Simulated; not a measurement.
Ge$_{2}$H:
```xyz
6
Lattice="4.0577 0.0000 0.0000 -2.0288 3.5140 0.0000 0.0000 0.0000 41.0000" Properties=species:S:1:pos:R:3 pbc="T T F"
Ge     0.0000     0.0000    18.4615
Ge     0.0000     2.3427    19.2553
Ge     0.0000     2.3427    21.7447
Ge     0.0000     0.0000    22.5385
H      0.0000     0.0000    16.9052
H      0.0000     0.0000    24.0948
```
The layer is periodic in x and y and isolated along z.

Relaxed with PBE. Special points in fractions of this cell's reciprocal vectors: Γ (0.000, 0.000, 0.000); M (0.500, 0.000, 0.000); K (0.333, 0.333, 0.000).

Problem. List the band energies nearest the valence-band maximum at these points for PBE with spin–orbit coupling in a plane-wave PAW code.

Solution. In eV from the valence-band maximum; about four levels below and three above (degenerate sets whole), none deeper than 8.9 eV; points with the same levels are listed once.

```tsv
k	below	above
Γ	-0.19 -0.19 0.00 0.00	0.31 0.31 0.82 0.82
M	-2.32 -2.32 -1.58 -1.58	1.00 1.00 1.42 1.42
K	-3.21 -3.19 -2.31 -2.27	2.76 2.80 2.91
```

Space group P-6m2 (lonsdaleite (0001) sheet of 2 bilayers). The layer was typed in or built on a layer type; whether it exists free-standing was not checked. The PBE relaxation kept the symmetry of its start; its stability against distortions is not shown here.

Potentials: the later of the program's two PAW sets.
